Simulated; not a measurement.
Consider the following.

ZrAu2:
Space group I4/mmm (No. 139); a = b = 3.5764 Å, c = 8.7919 Å, α = β = γ = 90.00°

```json
[
 {"atom": "Zr", "site": "2a", "symmetry": "4/mmm", "x": "0.0000", "y": "0.0000", "z": "0.0000"},
 {"atom": "Au", "site": "4e", "symmetry": "4mm", "x": "0.0000", "y": "0.0000", "z": "0.3317"}
]
```
(The calculation used a cell of 3 atoms; values per cell refer to that cell.)

This is the r²SCAN-relaxed structure.

**Question.** All from the unnamed program at the r²SCAN level (PAW), unless another level is named. Estimate the density of states at the Fermi level.

**Answer.** 0.61 states/eV per atom (mean over ±0.08 eV).

**Question.** Give the formation energy from the elements (no fitted shifts).

**Answer.** -0.64 eV/atom.

The workflow started from a Materials Project entry (that database holds measured and hypothetical structures alike); the Crystallography Open Database copy checked does not list it. With Zr and Au taken as one species the cell has the higher symmetry I4/mmm, so it may be an ordered model of a mixed-site phase. Its standing as an ambient phase is unchecked. Symmetry was held in the r²SCAN relaxation; its stability against distortions is not shown here. The run is not spin-polarised. Axis ratios of metals converge slowly with the k-mesh, so a and c are less sure than the volume. The references are the lowest solids computed at this level, not always the standard phases. Spin–orbit coupling is left out wherever it is not named.

Potentials: the later of the program's two PAW sets.
